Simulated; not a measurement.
Total density of states per atom from plane-wave PAW PBEsol, in 0.25 eV bins, energy from the valence-band maximum:

| E (eV) | states/eV/atom |
|---|---|
| -4.95 | 0.00 |
| -4.70 | 0.97 |
| -4.45 | 0.71 |
| -4.20 | 0.82 |
| -3.95 | 1.19 |
| -3.70 | 1.31 |
| -3.45 | 0.84 |
| -3.20 | 0.61 |
| -2.95 | 0.58 |
| -2.70 | 0.77 |
| -2.45 | 0.76 |
| -2.20 | 0.97 |
| -1.95 | 0.76 |
| -1.70 | 0.65 |
| -1.45 | 0.71 |
| -1.20 | 0.69 |
| -0.95 | 0.98 |
| -0.70 | 1.22 |
| -0.45 | 0.87 |
| -0.20 | 0.54 |
| 0.05 | 0.03 |
| 0.30 | 0.00 |
| 0.55 | 0.00 |
| 0.80 | 0.00 |
| 1.05 | 0.00 |
| 1.30 | 0.00 |
| 1.55 | 0.00 |
| 1.80 | 0.00 |
| 2.05 | 0.00 |
| 2.30 | 0.03 |
| 2.55 | 0.08 |
| 2.80 | 0.23 |
| 3.05 | 0.85 |
| 3.30 | 1.35 |
| 3.55 | 1.66 |
| 3.80 | 1.48 |
| 4.05 | 0.52 |
| 4.30 | 0.81 |
| 4.55 | 0.66 |
| 4.80 | 0.28 |
| 5.05 | 0.07 |
| 5.30 | 0.20 |
| 5.55 | 0.47 |
| 5.80 | 0.46 |
| 6.05 | 0.55 |
| 6.30 | 0.64 |
| 6.55 | 0.70 |
| 6.80 | 0.68 |

Task: Which compound is it?
A. FeBiO3, R-3 (Bi on 6c, Fe on 3a, Fe on 3b, O on 18f)
B. Ti, hcp (Mg type)
C. NiO, nearly rock salt
D. TiO2, anatase

Result: D, TiO2, anatase. Top 1 eV of the valence band: O 2p 93 %. Bottom 1 eV of the conduction band: Ti 3d 93 %, O 2p 6 %. Projections are on Löwdin-orthogonalised atomic valence shells; empty p or d shells of many metals are not among them.

Space group I4_1/amd (anatase). The PBEsol relaxation kept the symmetry of its start. The run is not spin-polarised.

Potentials: the earlier of the program's two PAW sets. The files were generated under PBE; for other functionals the program regenerates the frozen cores, and for LDA and PBEsol the local potential too.
